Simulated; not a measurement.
# Settings compared: TlPdI$_{3}$

input.yaml:

```yaml
crystal:
  lattice:
    - [7.772226, 0.0, 0.0]
    - [-3.886113, 6.730948, 0.0]
    - [0.0, 0.0, 6.511168]
  atoms:
    - { symbol: Tl, position: [0.3333, 0.6667, 0.75] }
    - { symbol: Tl, position: [0.6666, 0.3333, 0.25] }
    - { symbol: Pd, position: [0.0, 0.0, 0.0] }
    - { symbol: Pd, position: [0.0, 0.0, 0.5] }
    - { symbol: I, position: [0.15948, 0.31895, 0.25] }
    - { symbol: I, position: [0.84053, 0.15948, 0.75] }
    - { symbol: I, position: [0.68105, 0.84053, 0.25] }
    - { symbol: I, position: [0.84052, 0.68105, 0.75] }
    - { symbol: I, position: [0.15947, 0.84052, 0.25] }
    - { symbol: I, position: [0.31895, 0.15947, 0.75] }
  symmetry: { tolerance: 0.0003 }
kpoints:
  mp_grid: { grid: [3, 3, 3], shift: [0, 0, 0] }
magnetization:
  spin_polarized: false
scf:
  occupations: { method: fermi_dirac }
hamiltonian:
  pseudopotentials: { kind: paw }
  xc: r2scan
basis:
  ecutwfc: 500
output:
  forces: true
  stress: true
  eigenvalues: true
  write_density: true
  write_potential: true
  elf: true
  volumetric_format: npy
```

Launch command:

```bash
dft run input.yaml --threads 1 --pin off --max-ram 2560MiB --backend cpu --events-out ev --progress --plain --runs-dir out
```

Origin of the cell: a known structure type with other elements, at an estimated volume, so it need not be a known compound.

The smearing width isn't typed, so it takes its default of 0.1 eV.

Output of this run (shortened):

```
Warning: the atoms were moved onto the symmetric positions of the space group found under crystal.symmetry.tolerance 3.0e-4 (fractional; no operation is sought that the atoms, as they stand i […]
Pseudopotentials: kind: paw
Pseudopotential: Tl, paw, valence charge 13, recommended cutoff 500 eV (meta_gga), Tl.paw
Pseudopotential: Pd, paw, valence charge 18, recommended cutoff 500 eV (meta_gga), Pd.paw
Pseudopotential: I, paw, valence charge 17, recommended cutoff 500 eV (meta_gga), I.paw
Functional definition: r2SCAN
  exchange = r2scan_x(k0 = k0, k1 = k1, a1 = a1)
  correlation = r2scan_c
Crystal: 10 atoms, lattice volume = 340.628 Å³
Basis set: ecut = 500 eV, 8717 PW (Γ), exchange–correlation on 240×240×192 points (64 copies of the dense FFT grid, shifted against one another)
Bands: 99, of which v1, the nominal top of the filled ones, is band 82 counted from 1 (81 counted from 0)
[… 12 lines left out …]
Initial density: superposition of atomic densities (neutral atoms: chi_scale 0, normalization atom), corrected by the library's trained network
Functional: x = r2scan, c = r2scan; τ floored in thin density (d = 2e-4 eV/Å³)
SCF iter   1: F=—  HF=-82059.764243 eV  Δρ=6.35e-3  dr2=9.12e-2  dr2_τ=4.27e-2  defer=23
SCF iter   2: F=—  HF=-82059.809921 eV  Δρ=3.02e-3  dr2=4.53e-2  dr2_τ=3.57e-3  defer=42
SCF iter   3: F=—  HF=-82059.796226 eV  Δρ=1.14e-3  dr2=6.26e-3  dr2_τ=1.74e-4  defer=42
SCF iter   4: F=—  HF=-82059.795690 eV  Δρ=6.40e-4  dr2=2.87e-3  dr2_τ=4.26e-5  defer=42
SCF iter   5: F=—  HF=-82059.795435 eV  Δρ=4.65e-4  dr2=8.92e-4  dr2_τ=1.74e-5  defer=42
SCF iter   6: F=—  HF=-82059.795310 eV  Δρ=1.55e-4  dr2=1.48e-4  dr2_τ=3.93e-6  defer=42
SCF iter   7: F=—  HF=-82059.795292 eV  Δρ=4.29e-5  dr2=7.64e-6  dr2_τ=2.37e-7  defer=42
SCF iter   8: F=—  HF=-82059.795144 eV  Δρ=8.70e-6  dr2=3.64e-7  dr2_τ=2.28e-8  defer=42
SCF iter   9: F=-82059.795144 eV  HF=-82059.795144 eV  Δρ=2.61e-6  dr2=2.35e-8  dr2_τ=8.69e-10
SCF 1 converged in 9 iterations: F = -82059.795144 eV  dr2 = 2.35e-8
SCF converged after 9 iterations
Free energy (F): -82059.795144 eV
Harris-Foulkes:  -82059.795144 eV  (|F-HF|=1.18e-9)
Internal energy: -82059.532935 eV  (E = F + TS)
E sigma→0 (E₀):  -82059.664039 eV
Entropy (-TS):   -0.262209 eV (-26.221 meV/atom)
Fermi energy:    7.926056 eV
--- Per-component energies (eV) ---
  E_band       = -3039.490396
  E_kinetic    = 2833.034487
  E_local      = -22934.914002  (includes V_loc(G=0)·N_el)
  E_nonlocal   = 529.949738
  E_hartree    = 10926.527073
  E_xc         = -1484.464786
  E_vxc        = -1617.476981  (∫ρ·V_xc dr)
  E_paw        = -56955.091562  (= ΣΔE_a)
  E_vpaw       = -3810.481270  (= ΣTr[D̂ρ^β])
  E_aug_tail   = 0.000063  (compensation charges beyond the density's cutoff)
  E_vtau       = 107.345874  (kinetic-family band-sum trace: ∫τ·v_τ [+ j·A + Jᵃ·Aᵃ] dr)
  E_ewald      = -14976.187614
  E_core_change = 1.613667  (= ΣΔE_core)
  E_smearing   = -0.262209  (= −TS)
  Σ components = -82059.795144   (vs F -82059.795144, Δ=0.00e0)
--- Forces (eV/Å), atoms counted from 1 ---
  atom   1  Tl     0.000000    -0.000000     0.000000
[… 4 lines left out …]
  atom   6  I     -1.243403     0.717879     0.000000
  atom   7  I     -1.243403    -0.717879     0.000000
  atom   8  I      0.000000    -1.435758     0.000000
  atom   9  I      1.243403    -0.717879     0.000000
  atom  10  I      1.243403     0.717879     0.000000
  max |Σ_I F_I| component: 2.22e-16 eV/Å
--- Stress (GPa, compression-positive) ---
        3.223175      -0.000000       0.000000
        0.000000       3.223175       0.000000
        0.000000       0.000000       3.982421
  P = ⅓ Tr σ = 3.4763 GPa (34.763 kbar)
```

The same input was run again with these changes:

1. `crystal.symmetry` { tolerance: 0.0003 } → { detect: false }; `scf.n_extra_bands` default → 1
2. `basis.ecutrho_ratio` default → 6
3. `scf.lower_state_search` default → light; `basis.ecutwfc` 500 → "29.4 Ry"; `scf.occupations.method` fermi_dirac → cold; `scf.occupations.width` default → 0.001
4. `basis.ecutrho_ratio` default → 1; `scf.max_iter` default → 100

```json
{"run": "base", "end": "converged", "SCF iterations": "9", "P (GPa)": "3.48", "max force component (eV/Å)": "1.436", "gap on mesh (eV)": "–", "moment (μB)": "–", "ΔE(σ→0) (meV/atom)": "0"}
{"run": "1", "end": "cut by time", "SCF iterations": "36", "P (GPa)": "–", "max force component (eV/Å)": "–", "gap on mesh (eV)": "–", "moment (μB)": "–", "ΔE(σ→0) (meV/atom)": "–"}
{"run": "2", "end": "converged", "SCF iterations": "9", "P (GPa)": "3.48", "max force component (eV/Å)": "1.436", "gap on mesh (eV)": "–", "moment (μB)": "–", "ΔE(σ→0) (meV/atom)": "0.00"}
{"run": "3", "end": "converged", "SCF iterations": "8", "P (GPa)": "3.41", "max force component (eV/Å)": "1.471", "gap on mesh (eV)": "0.04", "moment (μB)": "–", "ΔE(σ→0) (meV/atom)": "5.74"}
{"run": "4", "end": "converged", "SCF iterations": "9", "P (GPa)": "5.99", "max force component (eV/Å)": "1.512", "gap on mesh (eV)": "–", "moment (μB)": "–", "ΔE(σ→0) (meV/atom)": "-235.23"}
```

Energies are compared only where functional, datasets, charge and starting cell are the same.

Not properties of the system: run 4 (a density cutoff below four times the waves').

Caveats of the base run: no spin-orbit coupling, though heavy elements are present; the k mesh is coarse if the cell is a metal.

Run 3: the cutoff lies below the datasets' advice.
Run 4: the cutoff lies below the datasets' advice.

The base run took 40 s on 1 thread of Arm Neoverse V2, on a shared host, peak memory 1.4 GiB, from the program's own first density.
